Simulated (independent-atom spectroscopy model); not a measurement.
**Angle-resolved photoemission from 0.96 nm ZnSe on Si**

Simulated: angle-resolved photoelectron peak ratio of a uniform film on a substrate, with effective attenuation lengths from TPP-2M inelastic mean free paths (nominal band gaps) corrected for elastic scattering by the single-scattering albedo, Dirac-Hartree-Slater cross sections, magic-angle geometry in the dipole approximation. Angles are from the surface normal. Film ZnSe (5.06 g/cm³) on Si (2.33 g/cm³), photon energy 9251.7 eV, peaks Se 2s (film) and Si 1s (substrate).

Attenuation lengths: 9.59 nm for the film peak in the film, 9.38 nm for the substrate peak in the film and 12.1 nm in the substrate.

The ratio is R = R∞·[1 − exp(−d/(L_f cos θ))]/exp(−d/(L_s cos θ)), with L_f and L_s the first two lengths and R∞ = 0.5305 the ratio of the bulk signals, which holds the third.

| emission angle (°) | film/substrate ratio |
| --- | --- |
| 0 | 0.0560 |
| 10 | 0.0569 |
| 20 | 0.0598 |
| 30 | 0.0652 |
| 40 | 0.0743 |
| 45 | 0.0809 |
| 50 | 0.0897 |
| 55 | 0.102 |
